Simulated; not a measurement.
Al₄NiPt₃ and its competing phases

The calculation used DFT PBE, scalar-relativistic, plane waves, PAW. Settings: cutoff 420 eV, Γ-centred meshes spaced at most about 0.3 Å⁻¹, and about 0.25 Å⁻¹ or finer for metals (2π included), Gaussian smearing. No spin polarisation.

Energies over the elements count from the elements' standard structures at the same level, with no fitted energy shifts.

Temperature and zero-point effects are left out. Spin–orbit coupling, which can matter for Pt, is left out.

The competitors are the elements and 21 reference phases of this chemical system (from databases or known types, among them Al21Pt8, Al2Ni3, Al2NiPt, Al2Pt, Al3Ni, Al3Ni2, Al3Ni2Pt, Al3Ni5), relaxed at the same level; other known phases may be missing.

The candidate was reached from: Ni/Pt ordered on a cell of AlNi.

```cif
data_structure
_symmetry_space_group_name_H-M 'P4/mmm'
_symmetry_Int_Tables_number 123
_cell_length_a 4.2865
_cell_length_b 4.2865
_cell_length_c 6.1616
_cell_angle_alpha 90.000
_cell_angle_beta 90.000
_cell_angle_gamma 90.000
_cell_volume 113.21
loop_
_atom_site_label
_atom_site_type_symbol
_atom_site_symmetry_multiplicity
_atom_site_Wyckoff_symbol
_atom_site_fract_x
_atom_site_fract_y
_atom_site_fract_z
_atom_site_occupancy
Al1 Al 4 i 0.50000 0.00000 0.75863 1
Ni1 Ni 1 c 0.50000 0.50000 0.00000 1
Pt1 Pt 1 b 0.00000 0.00000 0.50000 1
Pt2 Pt 1 a 0.00000 0.00000 0.00000 1
Pt3 Pt 1 d 0.50000 0.50000 0.50000 1
```

Question: Into what would it decompose?

Answer: Its formation energy is -0.852 eV/atom. The lowest competing mixture at this composition is this:

```csv
phase,space group,source,share of atoms,ΔE_f (eV/atom)
AlNi,P4/mmm (No. 123),Materials Project,0.2500,-0.653
AlPt,P2_13 (No. 198),Materials Project,0.7500,-1.033
```

The mixture lies at -0.938 eV/atom, and the candidate lies 86 meV/atom above it. The candidate matches no cell in the subsets of the Crystallography Open Database and the Materials Project at hand. It is metastable at best. Whether it is a true minimum wasn't tested by phonons.
